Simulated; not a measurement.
Task: Volume from LDA minus that from r²SCAN+D4 (% of the latter), each on its own relaxed cell (plane waves, PAW; no spin–orbit coupling, no Hubbard U), over 27 phases of the class «layered and molecular crystals»: what sign and size do you expect?

Result: Mean -7.0 %, median -6.9 %, mean absolute 7.0 %; eight in ten lie between -10.4 and -2.6 %, and 4 % are above zero.

Some cases that may be named, with their rank among the 27 from the lowest: SnCl2, Pnma (Sn on 4c, Cl on 4c, Cl on 4c) -11.3 % (rank 2); SnSe, Pnma (Sn on 4c, Se on 4c) -10.1 % (rank 4); HPbBrO, Pnma (H on 4c, Pb on 4c, Br on 4c, O on 4c) -6.9 % (rank 14); MoS2, R3m (Mo on 3a, S on 3a, S on 3a) -6.7 % (rank 15); GaN, P6_3/mmc (Ga on 2d, N on 2b) -0.3 % (rank 26); C, P6/mmm (C on 2c) 0.1 % (rank 27).

The phases are those computed here (of each formula those with measured values and the lowest at some level), not a balanced benchmark, and neither functional is the truth. Pairs that end in unlike spin orders or unlike minima (c/a over 6 % apart, 30 % for weakly bound crystals), magnets with 4f shells, solids of gases and phases set aside for tests are left out.

Not the usual ambient phase: GaN, P6_3/mmc (Ga on 2d, N on 2b); C, P6/mmm (C on 2c). Standing as an ambient phase not checked: SnCl2, Pnma (Sn on 4c, Cl on 4c, Cl on 4c); HPbBrO, Pnma (H on 4c, Pb on 4c, Br on 4c, O on 4c). Weakly bound layers, chains or molecules computed without a dispersion correction, so cells and soft constants are ill determined: SnCl2, Pnma (Sn on 4c, Cl on 4c, Cl on 4c) with LDA; SnSe, Pnma (Sn on 4c, Se on 4c) with LDA; HPbBrO, Pnma (H on 4c, Pb on 4c, Br on 4c, O on 4c) with LDA; MoS2, R3m (Mo on 3a, S on 3a, S on 3a) with LDA; GaN, P6_3/mmc (Ga on 2d, N on 2b) with LDA; C, P6/mmm (C on 2c) with LDA. Unstable at this level: C, P6/mmm (C on 2c) with LDA; C, P6/mmm (C on 2c) with r²SCAN+D4. All cells were relaxed under the symmetry of their starts (and spin orders); stability against distortions was not tested throughout. Named crystals with no word on spin ran without spin polarisation. Spin–orbit coupling is left out wherever it is not named.

Potentials: the later of the program's two PAW sets.

The program is a plane-wave DFT code.
